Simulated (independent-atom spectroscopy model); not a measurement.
Calculated for a thin film: kinematic factor at the mean atomic weight, Rutherford cross section in the laboratory frame with L'Ecuyer screening, area = atoms × cross section. Energy loss, isotope splitting and nuclear resonances are left out, resolution is ideal, and atoms about as light as the ion give no peak. Conditions: 3 MeV ⁷Li ions, scattering angle 170°.

Question: Which composition gives this spectrum?

```
energy (keV)  relative intensity
         463                 2.0
         644                0.94
        1241                 3.6
        2618               100.0
```

In this model the signal per atom, relative to the largest, is 0.00652 for the peak at 463, 0.00942 for the peak at 644, 0.0361 for the peak at 1241, 1.00 for the peak at 2618.

A. Tl₂S₂O₅F
B. Tl₂S₃O₂F
C. TlSO₃F
D. Tl₂S₂O₃F

Answer: C. Assignments: 463 O, 644 F, 1241 S, 2618 Tl. Intensity over signal per atom gives O 2.0/0.00652 ≈ 300, F 0.94/0.00942 ≈ 100, S 3.6/0.0361 ≈ 100, Tl 100.0/1.00 ≈ 100, in the ratio 3 : 1 : 1 : 1.
